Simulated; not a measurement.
Relaxed-ion elastic tensor of BRu (CsCl type, space group No. 221) in GPa (Voigt order), the unnamed program at the PBEsol level (PAW); density 9.75 g/cm³, 9.53 Å³ per atom.

|  | 1 | 2 | 3 | 4 | 5 | 6 |
|---|---|---|---|---|---|---|
| 1 | 687 | 181 | 181 | 0.0 | 0.0 | 0.0 |
| 2 | 181 | 687 | 181 | 0.0 | 0.0 | 0.0 |
| 3 | 181 | 181 | 687 | 0.0 | 0.0 | 0.0 |
| 4 | 0.0 | 0.0 | 0.0 | 77.5 | 0.0 | 0.0 |
| 5 | 0.0 | 0.0 | 0.0 | 0.0 | 77.5 | 0.0 |
| 6 | 0.0 | 0.0 | 0.0 | 0.0 | 0.0 | 77.5 |

Q: Is the crystal mechanically stable?

A: Yes: the smallest eigenvalue of C is 77.5 GPa.

Q: Work out the Voigt, Reuss and Hill averages.

A: K_V = 349, K_R = 349, K_H = 349; G_V = 148, G_R = 107, G_H = 128 GPa.

Q: Give Young's modulus, Poisson's ratio, Pugh's ratio and the universal anisotropy index.

A: E = 9KG/(3K + G) = 341 GPa; ν = 0.34; K/G = 2.74 (ductile by the Pugh limit of 1.75); A_U = 5G_V/G_R + K_V/K_R − 6 = 1.88.

Q: Estimate the sound speeds and the Debye temperature.

A: v_l = √((K + 4G/3)/ρ) = 7300 m/s, v_t = √(G/ρ) = 3620 m/s, mean 4060 m/s; Θ = (h/k)(3n/4πV)^(1/3) v_m = 570 K.

Q: Give the Zener ratio and Young's modulus along [100], [110] and [111].

A: A = 2C44/(C11 − C12) = 0.31; 1/E = S11 − 2(S11 − S12 − S44/2)Γ with Γ = 0, 1/4, 1/3 gives 611, 258, 217 GPa.

Q: Solve the Christoffel equation for the three sound speeds along [100], [110], [111].

A: Eigenvalues of C_ijkl n_j n_l equal ρv². In km/s, slowest first: [100] 2.82, 2.82, 8.39; [110] 2.82, 5.10, 7.24; [111] 4.47, 4.47, 6.82.

Space group Pm-3m (CsCl type). A made-up cell: these elements were put on the sites of a structure type; neither database checked (COD, Materials Project) lists it. Its standing as an ambient phase is unchecked. Symmetry was held in the PBEsol relaxation; of distortions, only those at the zone centre were tested. No spin polarisation was allowed. As this level gives no gap, shear constants depend on the k-mesh and smearing (Fermi–Dirac, 0.1 eV here).

Potentials: the earlier of the program's two PAW sets. The files were generated under PBE; for other functionals the program regenerates the frozen cores, and for LDA and PBEsol the local potential too.
